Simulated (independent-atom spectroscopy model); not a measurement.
# BaPdI₄O₁₂: photoelectron survey

Material: BaPdI₄O₁₂, density 4.87 g/cm³ (from a DFT-relaxed cell). Peak areas are calculated for a homogeneous solid (computed cross sections, dipole angular factors, TPP-2M paths, tabulated binding energies of the elements, no chemical shifts). The TPP-2M gap parameter is set to 0, which shortens the paths if the solid is an insulator. Listed are full shells bound by more than 14 eV, with kinetic energy above 150 eV and area above 1 % of the strongest (a doublet is listed only if both partners pass the cuts on binding and kinetic energy, and then whole if its stronger partner passes 1 %); Auger lines and the 2s levels of N, O and F are left out, and shallow levels are bands in real solids.

Conditions: photon energy 1253.6 eV, 54.7° between source and analyser.

Peaks as binding energy (eV) (assignment, relative intensity): 48.9 (I 4d5/2, 19.4), 50.6 (I 4d3/2, 13.4), 50.9 (Pd 4p3/2, 2.2), 55.7 (Pd 4p1/2, 1.1), 87.1 (Pd 4s, 1.0), 89.9 (Ba 4d5/2, 6.6), 92.6 (Ba 4d3/2, 4.6), 123.0 (I 4p, 22.4), 178.6 (Ba 4p3/2, 4.4), 186.0 (I 4s, 6.1), 192.0 (Ba 4p1/2, 2.1), 253.5 (Ba 4s, 1.7), 335.2 (Pd 3d5/2, 16.3), 340.5 (Pd 3d3/2, 11.2), 532.0 (O 1s, 49.4), 532.3 (Pd 3p3/2, 9.3), 559.9 (Pd 3p1/2, 4.5), 619.3 (I 3d5/2, 100.0), 630.8 (I 3d3/2, 67.9), 671.6 (Pd 3s, 2.9), 780.5 (Ba 3d5/2, 26.1), 795.7 (Ba 3d3/2, 17.5), 875.0 (I 3p3/2, 31.6), 931.0 (I 3p1/2, 13.1), 1072.0 (I 3s, 6.8).

**Question.** How do the shares of the listed intensity compare with the atomic fractions?

**Answer.** I: 63.6 % of the intensity, 22.2 % of the atoms; Ba: 14.2 % of the intensity, 5.6 % of the atoms; O: 11.2 % of the intensity, 66.7 % of the atoms; Pd: 11.0 % of the intensity, 5.6 % of the atoms. Subshell cross sections and mean free paths differ from peak to peak.
